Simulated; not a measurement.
LiSn in space group P2/m (No. 10; Li on 2n, Li on 1e, Sn on 2m, Sn on 1a) is relaxed with PBE in a plane-wave PAW code. What lattice parameters of the conventional cell result?

a = 5.163 Å, b = 3.228 Å, c = 7.805 Å, β = 105.7°.

Give the free coordinates with the occupied sites.

In one choice of origin and axes:

```json
[
 {"atom": "Li", "site": "2n", "symmetry": "m", "x": "0.2623", "y": "0.5000", "z": "0.3281"},
 {"atom": "Li", "site": "1e", "symmetry": "2/m", "x": "0.5000", "y": "0.5000", "z": "0.0000"},
 {"atom": "Sn", "site": "2m", "symmetry": "m", "x": "0.2474", "y": "0.0000", "z": "0.6612"},
 {"atom": "Sn", "site": "1a", "symmetry": "2/m", "x": "0.0000", "y": "0.0000", "z": "0.0000"}
]
```

The workflow started from a Materials Project entry (that database holds measured and hypothetical structures alike); the Crystallography Open Database files this formula in space group No. 10, but the cells were not matched. Its standing as an ambient phase is unchecked. Symmetry was held in the PBE relaxation; whether a distortion lowers the energy is not shown. Axis ratios of metals converge slowly with the k-mesh, so a and c are less sure than the volume. Spin–orbit coupling is left out wherever it is not named.

Potentials: the later of the program's two PAW sets.
